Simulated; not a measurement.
RbBr (rock salt, Fm-3m) at seven volumes, PBE (plane waves, PAW), scaled uniformly. One row is withheld.

```json
[
 {"V (Å³/atom)": "39.316", "P (GPa)": "1.41", "gap on the k-mesh (eV)": "4.43"},
 {"V (Å³/atom)": "40.612", "P (GPa)": "0.85", "gap on the k-mesh (eV)": "4.34"},
 {"V (Å³/atom)": "41.908", "P (GPa)": "0.39", "gap on the k-mesh (eV)": "4.26"},
 {"V (Å³/atom)": "43.204", "P (GPa)": "0.00", "gap on the k-mesh (eV)": "4.19"},
 {"V (Å³/atom)": "44.500", "P (GPa)": "?", "gap on the k-mesh (eV)": "?"},
 {"V (Å³/atom)": "45.796", "P (GPa)": "-0.60", "gap on the k-mesh (eV)": "4.06"},
 {"V (Å³/atom)": "47.093", "P (GPa)": "-0.83", "gap on the k-mesh (eV)": "3.99"}
]
```

Task: Fit the shown pressures and predict the withheld one.

Result: P = (3/2)B₀(x^(7/2) − x^(5/2))[1 + (3/4)(B′ − 4)(x − 1)] with x = (V₀/V)^(2/3). Least squares on the six rows gives V₀ = 43.202 Å³/atom, B₀ = 11.9 GPa, B′ = 4.88. At V = 44.500, x = 0.9805 and P = -0.33 GPa. The run itself gave -0.33 GPa.

Task: Do the same for the gap.

Result: A parabola in y = ln(V/V₀) gives E_g = 4.19 + (-2.4)y + (2)y² eV; at y = 0.0296 that is 4.12 eV. The run gave 4.12 eV.

The PBE relaxation kept the symmetry of its start; phonons on a q-mesh show no instability. Spin–orbit coupling is left out wherever it is not named.

Potentials: the later of the program's two PAW sets.
